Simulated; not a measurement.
**Rb₄LiSe₄O₁₄ — field gradients at the nuclei**

The cell is a computed structure from the Materials Project (it need not be an observed phase), atoms as given.

```yaml
crystal:
  lattice:
    - [7.92029, 0.00000, 0.00000]
    - [0.18466, 7.94867, 0.00000]
    - [0.21021, 3.40600, 7.20557]
  atoms:
    - { symbol: Rb, position: [0.31641, 0.54309, 0.66230] }
    - { symbol: Rb, position: [0.13214, 0.19564, 0.27273] }
    - { symbol: Rb, position: [0.65714, 0.50085, 0.30128] }
    - { symbol: Rb, position: [0.83619, 0.79504, 0.73248] }
    - { symbol: Li, position: [0.57850, 0.19757, 0.86952] }
    - { symbol: Se, position: [0.33726, 0.92259, 0.81622] }
    - { symbol: Se, position: [0.12962, 0.70077, 0.20544] }
    - { symbol: Se, position: [0.65425, 0.02381, 0.25252] }
    - { symbol: Se, position: [0.88542, 0.30591, 0.75836] }
    - { symbol: O, position: [0.48464, 0.75858, 0.89217] }
    - { symbol: O, position: [0.98334, 0.62936, 0.10879] }
    - { symbol: O, position: [0.50612, 0.17669, 0.11710] }
    - { symbol: O, position: [0.00685, 0.38803, 0.87362] }
    - { symbol: O, position: [0.20248, 0.89175, 0.67845] }
    - { symbol: O, position: [0.28755, 0.55009, 0.28430] }
    - { symbol: O, position: [0.76285, 0.12434, 0.36385] }
    - { symbol: O, position: [0.70122, 0.43031, 0.70213] }
    - { symbol: O, position: [0.41053, 0.13734, 0.73225] }
    - { symbol: O, position: [0.06275, 0.79036, 0.34736] }
    - { symbol: O, position: [0.56303, 0.82785, 0.40751] }
    - { symbol: O, position: [0.98314, 0.31429, 0.56825] }
    - { symbol: O, position: [0.21949, 0.91617, 0.01883] }
    - { symbol: O, position: [0.81576, 0.08790, 0.89702] }
```

Atom numbers follow the list; atoms alike are taken as one site, whose name carries the number of the first.

The numbers come from a DFT calculation (r2SCAN, plane waves and PAW, scalar-relativistic, 500 eV cutoff, Γ-centred 4×5×5 k-points, Fermi–Dirac smearing 0.05 eV).

C_Q = eQV_zz/h, which is 24.18 MHz for Q = 1 b and V_zz = 10²¹ V/m²; η = (V_xx − V_yy)/V_zz.

⁸⁵Rb: I = 5/2, Q = 276.0 mb; ⁶Li: I = 1, Q = -0.8080 mb; ¹⁷O: I = 5/2, Q = -25.58 mb. Quadrupole moments are those of Pyykkö's year-2017 table.

Task: Give the quadrupolar parameters of the distinct sites.

Result: 

```json
{"site": "Rb1", "atoms (order as listed)": "1", "first shell": "9 O at 2.92–3.51 Å; also 1 Li at 3.26 Å, 1 O at 3.87 Å", "V_zz (10²¹ V/m²)": "-2.80", "η": "0.99", "C_Q (MHz)": "-18.7"}
{"site": "Rb2", "atoms (order as listed)": "2", "first shell": "9 O at 3.00–3.64 Å; also 1 O at 4.17 Å", "V_zz (10²¹ V/m²)": "-0.40", "η": "0.35", "C_Q (MHz)": "-2.64"}
{"site": "Rb3", "atoms (order as listed)": "3", "first shell": "7 O at 2.92–3.33 Å; also 1 O at 3.70 Å", "V_zz (10²¹ V/m²)": "-3.25", "η": "0.80", "C_Q (MHz)": "-21.7"}
{"site": "Rb4", "atoms (order as listed)": "4", "first shell": "9 O at 2.97–3.53 Å; also 1 O at 3.95 Å", "V_zz (10²¹ V/m²)": "2.45", "η": "0.79", "C_Q (MHz)": "16.4"}
{"site": "Li", "atoms (order as listed)": "5", "first shell": "4 O at 1.94–2.03 Å; also 1 Se at 2.60 Å", "V_zz (10²¹ V/m²)": "0.12", "η": "0.24", "C_Q (MHz)": "-0.002"}
{"site": "Se6", "atoms (order as listed)": "6", "first shell": "4 O at 1.65–1.83 Å", "V_zz (10²¹ V/m²)": "12.74", "η": "0.15", "C_Q (MHz)": "–"}
{"site": "Se7", "atoms (order as listed)": "7", "first shell": "4 O at 1.65–1.86 Å", "V_zz (10²¹ V/m²)": "14.81", "η": "0.07", "C_Q (MHz)": "–"}
{"site": "Se8", "atoms (order as listed)": "8", "first shell": "3 O at 1.68–1.70 Å", "V_zz (10²¹ V/m²)": "-17.20", "η": "0.10", "C_Q (MHz)": "–"}
{"site": "Se9", "atoms (order as listed)": "9", "first shell": "4 O at 1.66–1.70 Å", "V_zz (10²¹ V/m²)": "3.31", "η": "0.59", "C_Q (MHz)": "–"}
{"site": "O10", "atoms (order as listed)": "10", "first shell": "1 Se at 1.65 Å; also 3 Rb at 3.00–3.33 Å", "V_zz (10²¹ V/m²)": "19.07", "η": "0.08", "C_Q (MHz)": "-11.8"}
{"site": "O11", "atoms (order as listed)": "11", "first shell": "1 Se at 1.65 Å; also 3 Rb at 2.94–3.32 Å", "V_zz (10²¹ V/m²)": "19.07", "η": "0.14", "C_Q (MHz)": "-11.8"}
{"site": "O12", "atoms (order as listed)": "12", "first shell": "1 Se at 1.70 Å, 1 Li at 1.98 Å, angle 101°; also 1 Rb at 3.21 Å", "V_zz (10²¹ V/m²)": "16.40", "η": "0.29", "C_Q (MHz)": "-10.1"}
{"site": "O13", "atoms (order as listed)": "13", "first shell": "1 Se at 1.67 Å; also 3 Rb at 2.92–3.21 Å", "V_zz (10²¹ V/m²)": "18.34", "η": "0.08", "C_Q (MHz)": "-11.3"}
{"site": "O14", "atoms (order as listed)": "14", "first shell": "1 Se at 1.65 Å; also 3 Rb at 2.95–3.16 Å", "V_zz (10²¹ V/m²)": "19.17", "η": "0.13", "C_Q (MHz)": "-11.9"}
{"site": "O15", "atoms (order as listed)": "15", "first shell": "1 Se at 1.65 Å; also 3 Rb at 2.94–3.14 Å", "V_zz (10²¹ V/m²)": "19.10", "η": "0.11", "C_Q (MHz)": "-11.8"}
{"site": "O16", "atoms (order as listed)": "16", "first shell": "1 Se at 1.69 Å; also 3 Rb at 2.92–3.04 Å", "V_zz (10²¹ V/m²)": "16.15", "η": "0.34", "C_Q (MHz)": "-9.99"}
{"site": "O17", "atoms (order as listed)": "17", "first shell": "1 Se at 1.70 Å, 1 Li at 2.01 Å, angle 88°; also 3 Rb at 3.03–3.22 Å", "V_zz (10²¹ V/m²)": "17.49", "η": "0.02", "C_Q (MHz)": "-10.8"}
{"site": "O18", "atoms (order as listed)": "18", "first shell": "1 Se at 1.66 Å, 1 Li at 1.94 Å, angle 119°; also 1 Rb at 3.11 Å", "V_zz (10²¹ V/m²)": "18.78", "η": "0.11", "C_Q (MHz)": "-11.6"}
{"site": "O19", "atoms (order as listed)": "19", "first shell": "1 Se at 1.65 Å; also 2 Rb at 3.08–3.17 Å", "V_zz (10²¹ V/m²)": "19.23", "η": "0.14", "C_Q (MHz)": "-11.9"}
{"site": "O20", "atoms (order as listed)": "20", "first shell": "1 Se at 1.68 Å; also 3 Rb at 3.02–3.34 Å", "V_zz (10²¹ V/m²)": "15.68", "η": "0.43", "C_Q (MHz)": "-9.70"}
{"site": "O21", "atoms (order as listed)": "21", "first shell": "1 Se at 1.66 Å; also 2 Rb at 3.09–3.29 Å", "V_zz (10²¹ V/m²)": "18.18", "η": "0.09", "C_Q (MHz)": "-11.2"}
{"site": "O22", "atoms (order as listed)": "22", "first shell": "2 Se at 1.83–1.86 Å, angle 124°", "V_zz (10²¹ V/m²)": "16.88", "η": "0.93", "C_Q (MHz)": "-10.4"}
{"site": "O23", "atoms (order as listed)": "23", "first shell": "1 Se at 1.70 Å, 1 Li at 2.03 Å, angle 88°; also 1 Rb at 3.12 Å", "V_zz (10²¹ V/m²)": "17.24", "η": "0.20", "C_Q (MHz)": "-10.7"}
```

At O10, O11, O13, O14, O15 and O16 and others V_zz points along its bond to Se (within 9°) in each case. At O12, O17, O18 and O23 V_zz points along the shorter of its two bonds, to Se (within 5°) in each case. At Se8 V_zz stands upright on the plane through its three neighbours (within 3°).

Se has no stable isotope with a ground-state quadrupole moment in the table, so no C_Q is given.

At this cell the principal stresses reach 5 GPa in size with r2SCAN, which can matter for small gradients. The largest force is 1.1 eV/Å, so the atoms aren't at the calculated equilibrium and relaxing them would move these values. The run finds no gap above 0.1 eV (a metal, or nearly one), so the gradients can move by 10 % or more with the k-mesh. Without spin–orbit coupling (the program notes it for Rb) the gradients can shift by some per cent, and by up to a factor of two, as the program warns. With these PAW files V_zz is typically within 2 to 3 % of all-electron values, but misses above 10 % occur on Li. Where η is near 1 the sign of V_zz means little.

The run took 22 min of wall time (41 min of CPU time) and 3.2 GiB at its peak, on 2 threads of Intel Xeon Processor @ 2.50GHz (Skylake/Cascade Lake) (x86_64; 62 cores open to the job, memory cap 5.0 GiB, no GPU), a shared host with a load of 0.9 a core.
